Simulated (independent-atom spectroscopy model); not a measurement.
**X-ray reflectivity of ZrN / La₂O₃ / ZnO / Sn / GaAs**

Calculated: specular X-ray reflectivity by Parratt recursion with Névot-Croce roughness and Henke factors; no beam divergence or background; θ is the grazing angle of incidence, not 2θ. Photon energy 17479.3 eV; layers from the top.

```
layer  density (g/cm³)  thickness (nm)  roughness of its top (nm)
  ZrN              6.9            15.4                       0.85
La₂O₃             6.04            16.3                       0.37
  ZnO             4.82            2.32                       0.57
   Sn             6.27            5.14                       0.29
 GaAs             5.32       substrate                       0.55
```

(θ (°), log₁₀ R): (0.060, 0.00), (0.070, -0.01), (0.080, -0.01), (0.090, -0.01), (0.100, -0.01), (0.110, -0.01), (0.120, -0.01), (0.130, -0.02), (0.140, -0.02), (0.150, -0.06), (0.160, -0.23), (0.170, -0.45), (0.180, -0.84), (0.190, -1.09), (0.200, -1.32), (0.210, -1.75), (0.220, -1.65), (0.230, -1.48), (0.240, -1.59), (0.250, -1.91), (0.260, -2.09), (0.270, -1.96), (0.280, -1.98), (0.290, -2.26), (0.300, -2.81), (0.310, -2.81), (0.320, -2.49), (0.330, -2.43), (0.340, -2.59), (0.350, -2.84), (0.360, -2.91), (0.370, -2.81), (0.380, -2.78), (0.390, -2.89), (0.400, -3.14), (0.410, -3.49), (0.420, -3.71), (0.430, -3.55), (0.440, -3.37), (0.450, -3.34), (0.460, -3.45), (0.470, -3.69), (0.480, -3.81), (0.490, -3.63), (0.500, -3.49), (0.510, -3.54), (0.520, -3.81), (0.530, -4.50), (0.540, -4.93), (0.550, -4.17)

The reflectivity stays below one half from 0.17° on. Away from its ends the grid shows 7 minima deeper than 0.02 in log₁₀ R, and log₁₀ R is -4.2 at 0.55°.
